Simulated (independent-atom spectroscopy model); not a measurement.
Simulated without chemical shifts from Dirac-Slater cross sections, dipole angular factors and TPP-2M paths; analyser transmission is flat. The TPP-2M gap parameter is set to 0, which shortens the paths if the solid is an insulator. Listed are full shells bound by more than 14 eV, with kinetic energy above 150 eV and area above 1 % of the strongest (a doublet is listed only if both partners pass the cuts on binding and kinetic energy, and then whole if its stronger partner passes 1 %); Auger lines and the 2s levels of N, O and F are left out, and shallow levels are bands in real solids. Conditions: photon energy 1486.7 eV, 60° between source and analyser; density 16.929 g/cm³.

Question: Every element of the compound shows at least one peak. Which elements are present, and in what ratio?

```
binding energy (eV)  relative intensity
               28.3                 2.2
               51.1                 1.5
               51.7                10.8
               65.3                 4.6
               71.2                85.9
               74.5                67.5
              101.7                 4.7
              314.6               100.0
              331.6                67.6
              398.7                11.6
              403.6                 5.9
              498.0                 8.0
              519.4                45.1
              609.1                15.6
              725.4                13.1
```

In this model the signal per atom, relative to the largest, is 0.347 for the peak at 398.7, 1.00 for the peak at 314.6.

Answer: ScPt₃. Assignments: 28.3 Sc 3p, 51.1 Sc 3s, 51.7 Pt 5p3/2, 65.3 Pt 5p1/2, 71.2 Pt 4f7/2, 74.5 Pt 4f5/2, 101.7 Pt 5s, 314.6 Pt 4d5/2, 331.6 Pt 4d3/2, 398.7 Sc 2p3/2, 403.6 Sc 2p1/2, 498.0 Sc 2s, 519.4 Pt 4p3/2, 609.1 Pt 4p1/2, 725.4 Pt 4s. Intensity over signal per atom gives Sc 11.6/0.347 ≈ 33, Pt 100.0/1.00 ≈ 100, in the ratio 1 : 3.
